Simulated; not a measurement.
# Guessed and relaxed cells of VSb

The guess for VSb was made by a generator: close-packed anion layers stacked A, with sites between them filled layer by layer (P-6m2, No. 187) (elements of the layers in order: Sb). The dimensions are guesses.

start.cif

```cif
data_structure
_symmetry_space_group_name_H-M 'P-6m2'
_symmetry_Int_Tables_number 187
_cell_length_a 3.7905
_cell_length_b 3.7905
_cell_length_c 3.6514
_cell_angle_alpha 90.000
_cell_angle_beta 90.000
_cell_angle_gamma 120.000
_cell_volume 45.43
loop_
_atom_site_label
_atom_site_type_symbol
_atom_site_symmetry_multiplicity
_atom_site_Wyckoff_symbol
_atom_site_fract_x
_atom_site_fract_y
_atom_site_fract_z
_atom_site_occupancy
V1 V 1 f 0.66667 0.33333 0.50000 1
Sb1 Sb 1 a 0.00000 0.00000 0.00000 1
```

Computed with an electronic-structure code, DFT PBE, scalar-relativistic, plane waves, PAW. Cutoff 420 eV, Gaussian smearing, Γ-centred meshes. Cell and atoms relax first on a coarse mesh and then on a finer one. In between, the cell is made exact in the group found at 0.06 Å. In metals the finer mesh still leaves noise of several meV/atom or more. The steps can't lower the symmetry of their start. Collinear spin, starting moments V 2.0 μB; they died out on the coarse mesh, so the last step has no spin.

end.cif

```cif
data_structure
_symmetry_space_group_name_H-M 'P-6m2'
_symmetry_Int_Tables_number 187
_cell_length_a 3.4640
_cell_length_b 3.4640
_cell_length_c 3.6480
_cell_angle_alpha 90.000
_cell_angle_beta 90.000
_cell_angle_gamma 120.000
_cell_volume 37.91
loop_
_atom_site_label
_atom_site_type_symbol
_atom_site_symmetry_multiplicity
_atom_site_Wyckoff_symbol
_atom_site_fract_x
_atom_site_fract_y
_atom_site_fract_z
_atom_site_occupancy
V1 V 1 f 0.66667 0.33333 0.50000 1
Sb1 Sb 1 a 0.00000 0.00000 0.00000 1
```

The symmetry stays P-6m2 (No. 187). The end has the tungsten carbide type. The volume per atom shrinks by 16.6 %, from 22.7 to 19.0 Å³. The shortest distance goes from 2.85 Å (V–Sb) to 2.71 Å (V–Sb). The energy falls by about 0.17 eV/atom (the start's value is from the coarse mesh).

| Item | Value |
| --- | --- |
| Volume per atom | 18.95 Å³ |
| Density | 7.57 g/cm³ |
| Energy over the elements | +0.07 eV/atom |
| Gap on the 18×18×16 mesh of the 2-atom cell | 0 eV (a metal) |

Formation energies are uncorrected and refer to the elements' standard structures at the same level. It can't be a ground state, since the elements alone are lower.

The last run used Gaussian smearing of 0.10 eV. Spin–orbit coupling, which can matter for Sb, is left out. Trial moments died out on the coarse mesh, so the last step has no spin; another magnetic start might hold. A structure relaxed within its symmetry needn't be a true minimum. In all, the 3 runs took 3 min on 1 thread of Intel(R) Xeon(R) CPU @ 2.80GHz (Skylake/Cascade Lake), with other jobs on the host.
